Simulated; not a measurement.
LaPd$_{3}$:
```
LaPd3
1.0
    4.23053     0.00000     0.00000
    0.00000     4.23053     0.00000
    0.00000     0.00000     4.23053
La Pd
1 3
Direct
  0.00000   0.00000   0.00000
  0.50000   0.00000   0.50000
  0.00000   0.50000   0.50000
  0.50000   0.50000   0.00000
```

Relaxed with PBE. Special points in fractions of this cell's reciprocal vectors: Γ (0.000, 0.000, 0.000); X (0.000, 0.500, 0.000); M (0.500, 0.500, 0.000); R (0.500, 0.500, 0.500).

### Question
List the band energies nearest the Fermi level at these points for PBE in a plane-wave PAW code.

### Answer
In eV from the Fermi level; about four levels below and three above (degenerate sets whole), none deeper than 8.9 eV; points with the same levels are listed once.

```
k                          below                above
-  -----------------------------  -------------------
Γ        -0.90 -0.47 -0.47 -0.47       2.50 2.50 2.50
X        -1.51 -1.33 -1.21 -0.47       1.92 1.92 2.46
M        -1.86 -1.86 -1.54 -0.69  1.88 1.88 2.82 2.82
R  -2.20 -2.20 -0.76 -0.76 -0.76  0.28 2.09 2.09 2.09
```

Space group Pm-3m (Cu3Au type). The workflow started from a Materials Project entry (that database holds measured and hypothetical structures alike); the Crystallography Open Database files this formula in space group No. 221, but the cells were not matched. Its standing as an ambient phase is unchecked. The cell was relaxed with PBE under the symmetry of its start; whether a distortion lowers the energy is not shown. No spin polarisation was allowed. Scalar-relativistic: spin–orbit coupling is off unless named, which matters more the heavier the elements.

Potentials: the later of the program's two PAW sets.
